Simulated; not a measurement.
# A decomposition energy, worked out: Zn3SbP

Computed with DFT PBE, scalar-relativistic, plane waves, PAW. Settings: cutoff 420 eV, Γ-centred meshes spaced at most about 0.3 Å⁻¹, and about 0.25 Å⁻¹ or finer for metals (2π included), Gaussian smearing. No spin polarisation.

Energies over the elements count from the elements' standard structures at the same level, with no fitted energy shifts. The references include black phosphorus.

These are static total energies at zero pressure. Spin–orbit coupling, which can matter for Sb, is left out. The reference form of P is held partly by dispersion forces, which this level lacks.

A trial structure of Zn3SbP (reached from: random cell; relaxed: space group P4/mmm (No. 123), a = 5.350 Å, c = 4.497 Å) has a formation energy of 0.364 eV/atom. At its composition the lowest mixture among the elements and 5 reference phases computed alike (known compounds that weren't computed, and may change it: Zn13Sb10) consists of these:

```
           phase             source  ΔE_f (eV/atom)
      Zn (solid)            element          -0.004
Zn3P2 (P4_2/nmc)  Materials Project          -0.208
     ZnSb (Pbca)                COD          -0.030
```

The lowest database cell of Zn (-0.004) lies slightly below the reference, hence the non-zero entry.

Q: Write the balanced decomposition and find its energy per atom, per formula unit and per mole of formula units.

A: Balancing Zn, Sb and P gives 2 Zn3SbP → Zn + Zn3P2 + 2 ZnSb. The left side holds 10 atoms, and the products take 1/10 (Zn), 5/10 (Zn3P2) and 4/10 (ZnSb) of them. The mixture therefore lies at 1/10 × (-0.004) + 5/10 × (-0.208) + 4/10 × (-0.030) = -0.116 eV/atom. The reaction energy is -0.116 − (0.364) = -0.480 eV/atom. Times 5 atoms that is -2.400 eV per Zn3SbP, and times 96.485 it is -232 kJ per mole of Zn3SbP. Decomposition is downhill, so the trial structure is unstable against this mixture.
